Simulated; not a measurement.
## A decomposition energy, worked out: K2Be3Pd

Theory: DFT PBE, scalar-relativistic, plane waves, PAW. All cells share a 420 eV cutoff and Γ-centred k meshes spaced at most about 0.3 Å⁻¹ (about 0.25 or finer for metals, 2π included). No spin polarisation.

Energies over the elements count from the elements' standard structures at the same level, with no fitted energy shifts.

These are static total energies at zero pressure.

A trial structure of K2Be3Pd (reached from: Li3LaSb2 type (P-3m1); relaxed: space group P-3m1 (No. 164), a = 3.719 Å, c = 10.815 Å) has a formation energy of 0.333 eV/atom. At its composition the lowest mixture among the elements and 8 reference phases computed alike (others may be missing) consists of these:

| phase | source | ΔE_f (eV/atom) |
| --- | --- | --- |
| K (solid) | element | -0.001 |
| BePd (Pm-3m) | COD | -0.577 |
| Be5Pd (F-43m) | Materials Project | -0.310 |

The lowest database cell of K (-0.001) lies slightly below the reference, hence the non-zero entry.

**Question.** Write the balanced decomposition and find its energy per atom, per formula unit and per mole of formula units.

**Answer.** Balancing K, Be and Pd gives 2 K2Be3Pd → 4 K + BePd + Be5Pd. The left side holds 12 atoms, and the products take 4/12 (K), 2/12 (BePd) and 6/12 (Be5Pd) of them. The mixture therefore lies at 4/12 × (-0.001) + 2/12 × (-0.577) + 6/12 × (-0.310) = -0.252 eV/atom. The reaction energy is -0.252 − (0.333) = -0.585 eV/atom. Times 6 atoms that is -3.510 eV per K2Be3Pd, and times 96.485 it is -339 kJ per mole of K2Be3Pd. Decomposition is downhill, so the trial structure is unstable against this mixture.
